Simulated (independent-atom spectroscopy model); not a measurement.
# Neutron scattering length density of RbMgCO₃F

Material: RbMgCO₃F, density 3.213 g/cm³ (from a DFT-relaxed cell). Calculated from tabulated bound coherent scattering lengths (real part) and cross sections, with absorption scaled as 1/v; nuclear scattering only.

Wavelength 1.798 Å.

| Item | Value |
| --- | --- |
| Scattering length density | 4.32 × 10⁻⁶ Å⁻² |
| Critical q | 0.0147 Å⁻¹ |
| Absorption coefficient | 0.00468 cm⁻¹ |
| Incoherent coefficient | 0.00596 cm⁻¹ |
| N × coherent cross section (no crystal structure) | 0.330 cm⁻¹ |
| 1/e length, absorption and incoherent | 940 mm |
| X-ray scattering length density at Cu Kα (rₑNΣf₁, Henke) | 25.4 × 10⁻⁶ Å⁻² |
